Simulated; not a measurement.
C$_{6}$H:
```xyz
14
Lattice="2.5270 0.0000 0.0000 -1.2635 2.1885 0.0000 0.0000 0.0000 52.0000" Properties=species:S:1:pos:R:3 pbc="T T F"
C      0.0000     0.0000    20.6093
C      0.0000     1.4590    21.0968
C      0.0000     1.4590    22.6502
C      1.2635     0.7295    23.1645
C      1.2635     0.7295    24.7115
C      0.0000     0.0000    25.2267
C      0.0000     0.0000    26.7733
C      0.0000     1.4590    27.2885
C      0.0000     1.4590    28.8355
C      1.2635     0.7295    29.3498
C      1.2635     0.7295    30.9032
C      0.0000     0.0000    31.3907
H      0.0000     0.0000    19.5001
H      0.0000     0.0000    32.4999
```
Free-standing layer in the xy plane with vacuum along z and no interaction between images.

Relaxed with PBE.

Question: All from the unnamed program at the PBE level (PAW), unless another level is named. Give the band gap.

Answer: 2.70 eV (direct).

Question: Give the HSE06 ionisation potential.

Answer: 4.01 eV.

Question: Next, the HSE06 gap on the PBE cell?

Answer: 3.41 eV.

Question: Next, the electron affinity (Kohn–Sham)?

Answer: 0.83 eV.

Question: What about the electron effective mass, in the valley at Γ?

Answer: 1.3 mₑ.

Space group P-3m1 (diamond (111) sheet of 6 bilayers). The layer was typed in or built on a layer type; whether it exists free-standing was not checked. The PBE relaxation kept the symmetry of its start; its stability against distortions is not shown here.

Potentials: the later of the program's two PAW sets.
